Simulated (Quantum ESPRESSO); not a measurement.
# Band energies of Se

```xyz
6
Lattice="5.3353 3.0804 1.5219 -5.3353 3.0804 1.5219 0.0000 -6.1607 1.5219" Properties=species:S:1:pos:R:3 pbc="T T T"
Se     0.7238     4.1430     2.4632
Se    -0.7238    -4.1430     2.1024
Se    -3.9498    -1.4447     2.4632
Se     3.9498     1.4447     2.1024
Se     3.2261    -2.6983     2.4632
Se    -3.2261     2.6983     2.1024
```

norm-conserving PBE (stringent potentials; Quantum ESPRESSO, 104 Ry, scalar-relativistic); path ΓPZQΓFP1Q1LZ; energies in eV from the valence-band maximum.

| k (1/Å) | point | band 68 | band 69 | band 70 | band 71 | band 72 | band 73 | band 74 | band 75 |
|---|---|---|---|---|---|---|---|---|---|
| 0.00 | Γ | -1.65 | -1.05 | -1.05 | -0.52 | -0.52 | 2.12 | 2.12 | 2.36 |
| 0.23 |  | -1.50 | -1.26 | -0.99 | -0.66 | -0.20 | 1.12 | 1.56 | 2.15 |
| 0.69 | P | -1.86 | -1.75 | -1.75 | -1.15 | -1.15 | 1.53 | 1.53 | 1.92 |
| 0.89 |  | -1.82 | -1.82 | -1.35 | -1.17 | -1.17 | 1.58 | 1.63 | 1.63 |
| 1.29 | Z | -1.84 | -1.84 | -1.13 | -1.13 | -0.72 | 1.50 | 1.51 | 1.51 |
| 1.76 |  | -1.80 | -1.55 | -1.06 | -0.54 | -0.35 | 1.41 | 1.82 | 2.58 |
| 1.99 | Q | -1.42 | -1.42 | -1.02 | -0.71 | -0.71 | 1.47 | 2.18 | 2.18 |
| 2.33 |  | -0.96 | -0.96 | -0.46 | -0.13 | -0.13 | 1.05 | 1.37 | 1.37 |
| 2.67 |  | -1.32 | -1.23 | -1.23 | -0.26 | -0.26 | 1.88 | 1.88 | 1.96 |
| 2.85 | Γ | -1.65 | -1.05 | -1.05 | -0.52 | -0.52 | 2.12 | 2.12 | 2.36 |
| 3.24 |  | -1.76 | -1.29 | -1.26 | -1.11 | -0.21 | 1.21 | 1.49 | 1.78 |
| 3.43 | F | -2.00 | -1.52 | -1.51 | -1.22 | -0.08 | 1.17 | 1.48 | 1.88 |
| 3.78 | P1 | -1.86 | -1.75 | -1.75 | -1.15 | -1.15 | 1.53 | 1.53 | 1.92 |
| 4.09 |  | -1.76 | -1.76 | -1.67 | -1.17 | -1.17 | 1.78 | 2.29 | 2.29 |
| 4.24 |  | -1.69 | -1.69 | -1.35 | -0.96 | -0.96 | 1.63 | 2.65 | 2.65 |
| 4.39 | Q1 | -1.42 | -1.42 | -1.02 | -0.71 | -0.71 | 1.47 | 2.18 | 2.18 |
| 4.52 |  | -1.75 | -1.01 | -0.96 | -0.62 | -0.33 | 1.29 | 1.77 | 2.35 |
| 4.77 | L | -1.60 | -1.32 | -0.91 | -0.36 | 0.00 | 1.43 | 1.65 | 2.52 |
| 4.89 |  | -1.65 | -1.50 | -0.81 | -0.71 | -0.11 | 1.53 | 1.76 | 2.54 |
| 5.12 |  | -1.98 | -1.80 | -1.24 | -0.98 | -0.53 | 1.32 | 1.72 | 2.25 |
| 5.36 | Z | -1.84 | -1.84 | -1.13 | -1.13 | -0.72 | 1.50 | 1.51 | 1.51 |

The PBE gap is 1.01 eV; at least one edge lies off the plotted path, at a point of the SCF mesh. The smallest direct gap is 1.15 eV.

Spin-orbit splittings are left out.

Geometry relaxed with PBEsol.

This is not the ordinary phase of the substance.
